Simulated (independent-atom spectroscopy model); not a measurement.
## X-ray reflectivity of SiO₂ / W / B₄C / WSe₂ / Al₂O₃

Model calculation of the specular X-ray reflectivity by Parratt recursion with Névot-Croce roughness and Henke factors; no beam divergence or background; θ is the grazing angle of incidence, not 2θ. Photon energy 6930.3 eV; layers from the top.

| layer | density (g/cm³) | thickness (nm) | roughness of its top (nm) |
| --- | --- | --- | --- |
| SiO₂ | 1.93 | 18.4 | 0.1 |
| W | 18.18 | 2.02 | 0.67 |
| B₄C | 2.41 | 7.95 | 0.67 |
| WSe₂ | 8.74 | 2.2 | 0.22 |
| Al₂O₃ | 3.95 | substrate | 0.48 |

(θ (°), log₁₀ R): (0.090, -0.01), (0.130, -0.01), (0.170, -0.02), (0.210, -0.02), (0.250, -0.05), (0.290, -0.13), (0.330, -0.35), (0.370, -0.84), (0.410, -0.76), (0.450, -0.63), (0.490, -0.67), (0.530, -0.75), (0.570, -0.76), (0.610, -0.75), (0.650, -0.83), (0.690, -1.03), (0.730, -1.35), (0.770, -1.68), (0.810, -1.86), (0.850, -1.80), (0.890, -1.64), (0.930, -1.53), (0.970, -1.53), (1.010, -1.59), (1.050, -1.63), (1.090, -1.64), (1.130, -1.70), (1.170, -1.87), (1.210, -2.16), (1.250, -2.56), (1.290, -2.93), (1.330, -3.02), (1.370, -2.81), (1.410, -2.58), (1.450, -2.47), (1.490, -2.51), (1.530, -2.61), (1.570, -2.67), (1.610, -2.68), (1.650, -2.74), (1.690, -2.94), (1.730, -3.34), (1.770, -3.96), (1.810, -4.55), (1.850, -4.71), (1.890, -4.33), (1.930, -3.88), (1.970, -3.69), (2.010, -3.75), (2.050, -4.00)

The reflectivity stays below one half from 0.33° on. Away from its ends the grid shows 4 minima deeper than 0.02 in log₁₀ R, and log₁₀ R is -4.0 at 2.05°.
